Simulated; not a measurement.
SrScO₂F:
```yaml
crystal:
  lattice:
    - [4.09252, 0.00000, 0.00000]
    - [0.00000, 4.09252, 0.00000]
    - [0.00000, 0.00000, 4.02626]
  atoms:
    - { symbol: Sr, position: [0.50000, 0.50000, 0.50000] }
    - { symbol: Sc, position: [0.00000, 0.00000, 0.00000] }
    - { symbol: O, position: [0.50000, 0.00000, 0.00000] }
    - { symbol: O, position: [0.00000, 0.50000, 0.00000] }
    - { symbol: F, position: [0.00000, 0.00000, 0.50000] }
```

This is the PBEsol-relaxed structure. Cartesian axes are those of the cell as given.

Q: All from PBEsol in a plane-wave PAW code, unless another level is named. Estimate the Hill bulk and shear moduli.

A: 130 and 75.8 GPa.

Q: What about the elastic constants (relaxed ions, GPa)?

A: C11 = 268, C12 = 85.2, C13 = 46.0, C33 = 279, C44 = 51.5, C66 = 84.6.

Q: And the highest zone-centre frequency (without LO–TO term)?

A: 592 cm^-1.

Space group P4/mmm. The start of the workflow was typed in or built on a structure type; neither database checked (COD, Materials Project) lists it. Whether it is the stable phase at ambient conditions was not checked. The cell was relaxed with PBEsol under the symmetry of its start. At this level the phase is dynamically unstable (imaginary phonons). No spin polarisation was allowed. The volume moved by -17 % from the start of the relaxation.

Potentials: the earlier of the program's two PAW sets. The files were generated under PBE; for other functionals the program regenerates the frozen cores, and for LDA and PBEsol the local potential too.
